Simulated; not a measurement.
In the unnamed program at the PBE level (PAW), AlBPd3 in the cubic perovskite structure (Pm-3m) relaxes to a = 4.148 Å. Al has 12 nearest neighbours from 2.93 Å (cuboctahedral); B has 6 nearest neighbours from 2.07 Å (octahedral). Its formation energy from the elements is -0.34 eV/atom, with no fitted shifts.

Electronic character: metallic (no gap). Gap from PBE with spin–orbit coupling: none (metallic).

An equation-of-state fit gives a bulk modulus of 161 GPa.

The start of the workflow was typed in or built on a structure type; neither database checked (COD, Materials Project) lists it. Its standing as an ambient phase is unchecked. Symmetry was held in the PBE relaxation; its stability against distortions is not shown here. The run is not spin-polarised. The references are the lowest solids computed at this level, not always the standard phases. Spin–orbit coupling is left out wherever it is not named.

Potentials: the earlier of the program's two PAW sets.
